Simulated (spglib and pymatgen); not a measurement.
Data:

```yaml
crystal:
  lattice:
    - [-3.17606, 3.17606, 6.29737]
    - [3.17606, -3.17606, 6.29737]
    - [3.17606, 3.17606, -6.29737]
  atoms:
    - { symbol: In, position: [0.25000, 0.75000, 0.50000] }
    - { symbol: In, position: [0.50000, 0.50000, 0.00000] }
    - { symbol: Hg, position: [0.00000, 0.00000, 0.00000] }
    - { symbol: Te, position: [0.86262, 0.36810, 0.95698] }
    - { symbol: Te, position: [0.63190, 0.58888, 0.49452] }
    - { symbol: Te, position: [0.41112, 0.90564, 0.04302] }
    - { symbol: Te, position: [0.09436, 0.13738, 0.50548] }
```

Q: Reduce this cell to its standard setting and name the space group.

A: Tetragonal, point group -4, Pearson symbol tI14; the primitive cell holds 7 atoms. Sites, in one of the equivalent choices of origin:

Space group I-4 (No. 82); a = b = 6.3521 Å, c = 12.5947 Å, α = β = γ = 90.00°

| atom | site | symmetry | x | y | z |
|---|---|---|---|---|---|
| In | 2d | -4.. | 0.5000 | 0.0000 | 0.2500 |
| In | 2b | -4.. | 0.0000 | 0.0000 | 0.5000 |
| Hg | 2a | -4.. | 0.0000 | 0.0000 | 0.0000 |
| Te | 8g | 1 | 0.2258 | 0.2688 | 0.3631 |

The structure is the DFT-relaxed one (GGA, GGA+U or r2SCAN) of Materials Project entry mp-19765. (spglib and pymatgen; tolerance 0.01 Å.)
